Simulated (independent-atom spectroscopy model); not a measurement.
## X-ray reflectivity of La / V / Fe / BN / GaN

Model calculation of the specular X-ray reflectivity by Parratt recursion with Névot-Croce roughness and Henke factors; no beam divergence or background; θ is the grazing angle of incidence, not 2θ. Photon energy 17479.3 eV; layers from the top.

```
layer  density (g/cm³)  thickness (nm)  roughness of its top (nm)
   La             5.45               9                       0.52
    V             5.97            39.4                       0.67
   Fe             7.64            4.61                       0.23
   BN             1.98            2.51                       0.78
  GaN             6.15       substrate                       0.41
```

(θ (°), log₁₀ R): (0.060, -0.02), (0.070, -0.02), (0.080, -0.03), (0.090, -0.03), (0.100, -0.04), (0.110, -0.05), (0.120, -0.06), (0.130, -0.07), (0.140, -0.10), (0.150, -0.17), (0.160, -0.99), (0.170, -1.34), (0.180, -1.16), (0.190, -1.88), (0.200, -1.19), (0.210, -1.23), (0.220, -2.25), (0.230, -1.12), (0.240, -1.40), (0.250, -2.31), (0.260, -1.28), (0.270, -1.44), (0.280, -2.62), (0.290, -1.61), (0.300, -1.54), (0.310, -2.26), (0.320, -2.08), (0.330, -1.77), (0.340, -2.16), (0.350, -2.56), (0.360, -2.07), (0.370, -2.25), (0.380, -3.04), (0.390, -2.42), (0.400, -2.35), (0.410, -3.13), (0.420, -3.02), (0.430, -2.52), (0.440, -2.86), (0.450, -4.66), (0.460, -2.84), (0.470, -2.80), (0.480, -3.79), (0.490, -3.37), (0.500, -2.89), (0.510, -3.24), (0.520, -4.49), (0.530, -3.16), (0.540, -3.09), (0.550, -3.79)

The reflectivity stays below one half from 0.16° on. Away from its ends the grid shows 12 minima deeper than 0.02 in log₁₀ R, and log₁₀ R is -3.8 at 0.55°. Above the critical angle this step would barely resolve the fastest fringes.
